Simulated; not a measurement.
RuRhN2:
```
RuRhN2
1.0
    1.37879     0.79605     6.38929
   -1.37879     0.79605     6.38929
    0.00000    -1.59209     6.38929
Ru Rh N
1 1 2
Cartesian
  0.00000   0.00000   9.58394
  0.00000   0.00000   0.00000
  0.00000   0.00000  17.25662
  0.00000   0.00000   1.91126
```

Relaxed with PBEsol.

Which orbitals make up the states near the Fermi level in plane-wave PAW PBEsol?

Within 0.5 eV of the Fermi level: Ru 4d 33 %, Rh 4d 32 %, N 2p 29 %. Projections are on Löwdin-orthogonalised atomic valence shells; empty p or d shells of many metals are not among them.

Tabulate the density of states.

States/eV per cell of 4 atoms, in 0.25 eV bins, energy from the Fermi level.

| E (eV) | total | N 2p | Rh 4d | Ru 4d |
|---|---|---|---|---|
| -7.85 | 2.06 | 0.99 | 0.22 | 0.72 |
| -7.60 | 2.57 | 1.26 | 0.33 | 0.83 |
| -7.35 | 2.41 | 1.22 | 0.35 | 0.72 |
| -7.10 | 2.77 | 1.41 | 0.37 | 0.86 |
| -6.85 | 2.64 | 1.35 | 0.31 | 0.85 |
| -6.60 | 2.48 | 1.30 | 0.31 | 0.77 |
| -6.35 | 1.61 | 0.85 | 0.18 | 0.50 |
| -6.10 | 1.40 | 0.74 | 0.15 | 0.44 |
| -5.85 | 1.61 | 0.83 | 0.16 | 0.53 |
| -5.60 | 2.58 | 1.19 | 0.23 | 1.02 |
| -5.35 | 4.34 | 1.94 | 0.51 | 1.59 |
| -5.10 | 3.87 | 1.68 | 0.70 | 1.17 |
| -4.85 | 3.43 | 1.28 | 1.03 | 0.88 |
| -4.60 | 2.57 | 0.92 | 0.95 | 0.52 |
| -4.35 | 2.68 | 0.81 | 1.19 | 0.46 |
| -4.10 | 2.46 | 0.79 | 1.01 | 0.45 |
| -3.85 | 2.39 | 0.71 | 1.02 | 0.46 |
| -3.60 | 2.75 | 0.88 | 1.19 | 0.49 |
| -3.35 | 3.45 | 1.13 | 1.57 | 0.59 |
| -3.10 | 2.03 | 0.56 | 0.91 | 0.47 |
| -2.85 | 2.09 | 0.54 | 0.82 | 0.62 |
| -2.60 | 3.63 | 0.88 | 1.66 | 0.88 |
| -2.35 | 4.07 | 0.82 | 2.02 | 1.03 |
| -2.10 | 3.02 | 0.42 | 1.68 | 0.78 |
| -1.85 | 4.44 | 0.89 | 2.11 | 1.23 |
| -1.60 | 4.20 | 1.03 | 1.86 | 1.11 |
| -1.35 | 5.19 | 0.93 | 2.87 | 1.19 |
| -1.10 | 2.79 | 0.44 | 1.61 | 0.61 |
| -0.85 | 2.00 | 0.33 | 1.08 | 0.45 |
| -0.60 | 1.81 | 0.33 | 0.91 | 0.45 |
| -0.35 | 1.61 | 0.33 | 0.76 | 0.40 |
| -0.10 | 2.73 | 0.72 | 0.82 | 1.02 |
| 0.15 | 4.12 | 1.29 | 1.03 | 1.60 |
| 0.40 | 2.93 | 1.03 | 0.96 | 0.80 |
| 0.65 | 2.16 | 0.69 | 0.62 | 0.69 |
| 0.90 | 3.73 | 1.20 | 0.70 | 1.60 |
| 1.15 | 2.53 | 0.87 | 0.53 | 0.94 |
| 1.40 | 0.64 | 0.12 | 0.26 | 0.14 |
| 1.65 | 0.38 | 0.05 | 0.21 | 0.02 |
| 1.90 | 0.51 | 0.07 | 0.28 | 0.04 |
| 2.15 | 1.04 | 0.19 | 0.49 | 0.14 |
| 2.40 | 1.40 | 0.32 | 0.58 | 0.25 |
| 2.65 | 0.71 | 0.19 | 0.14 | 0.23 |
| 2.90 | 1.35 | 0.48 | 0.08 | 0.55 |
| 3.15 | 2.11 | 0.88 | 0.12 | 0.83 |
| 3.40 | 2.81 | 1.25 | 0.18 | 1.07 |
| 3.65 | 2.68 | 1.20 | 0.19 | 0.98 |
| 3.90 | 2.32 | 1.06 | 0.15 | 0.82 |
| 4.15 | 1.82 | 0.75 | 0.09 | 0.68 |
| 4.40 | 1.32 | 0.48 | 0.07 | 0.48 |
| 4.65 | 0.72 | 0.26 | 0.06 | 0.24 |

Space group R-3m. The start of the workflow was typed in or built on a structure type; neither database checked (COD, Materials Project) lists it. Its standing as an ambient phase is unchecked. The PBEsol relaxation kept the symmetry of its start; whether a distortion lowers the energy is not shown. The run is spin-polarised and keeps a small moment of 0.13 μB per cell, mostly on Ru; the table sums both spins. Its formation energy is positive at this level, so the cell may be metastable or incomplete. Spin–orbit coupling is left out wherever it is not named.

Potentials: the earlier of the program's two PAW sets. The files were generated under PBE; for other functionals the program regenerates the frozen cores, and for LDA and PBEsol the local potential too.
